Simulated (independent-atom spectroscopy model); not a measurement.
Pd: electron backscattering and penetration

Material: Pd, density 12.02 g/cm³ (nominal value). Simulated by single-scattering Monte Carlo in a thick homogeneous target (6000 tracks per energy, so values carry statistical noise): Dirac partial-wave elastic cross sections of free atoms and continuous slowing down by the Joy-Luo formula, without straggling or secondary electrons. Tracks are followed down to 3 % of the beam energy or 100 eV, whichever is larger.

Beam tilt 45° from the normal.

```
beam (keV)  backscatter coefficient  mean exit energy / beam energy  depth holding 99 % of tracks (nm)  median deposition depth (nm)  radius holding 90 % of exits (nm)
        15                     0.48                            0.77                                470                           130                                270
        20                     0.49                            0.77                                760                           210                                410
        30                     0.50                            0.78                               1500                           390                                820
```

Run: 1.6 s of CPU time on 1 thread of Intel(R) Xeon(R) Processor @ 2.60GHz (shared host), peak memory 0.87 GiB.
